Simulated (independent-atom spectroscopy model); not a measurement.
## Angle-resolved photoemission from 0.64 nm Bi₂Se₃ on Si

Simulated: angle-resolved photoelectron peak ratio of a uniform film on a substrate, with effective attenuation lengths from TPP-2M inelastic mean free paths (nominal band gaps) corrected for elastic scattering by the single-scattering albedo, Dirac-Hartree-Slater cross sections, magic-angle geometry in the dipole approximation. Angles are from the surface normal. Film Bi₂Se₃ (6.81 g/cm³) on Si (2.33 g/cm³), photon energy 1486.7 eV, peaks Bi 4f7/2 (film) and Si 2s (substrate).

Attenuation lengths: 2.23 nm for the film peak in the film, 2.24 nm for the substrate peak in the film and 2.75 nm in the substrate.

The ratio is R = R∞·[1 − exp(−d/(L_f cos θ))]/exp(−d/(L_s cos θ)), with L_f and L_s the first two lengths and R∞ = 2.929 the ratio of the bulk signals, which holds the third.

```csv
emission angle (°),film/substrate ratio
0,0.970
10,0.988
20,1.04
30,1.15
40,1.33
45,1.46
50,1.64
55,1.89
```
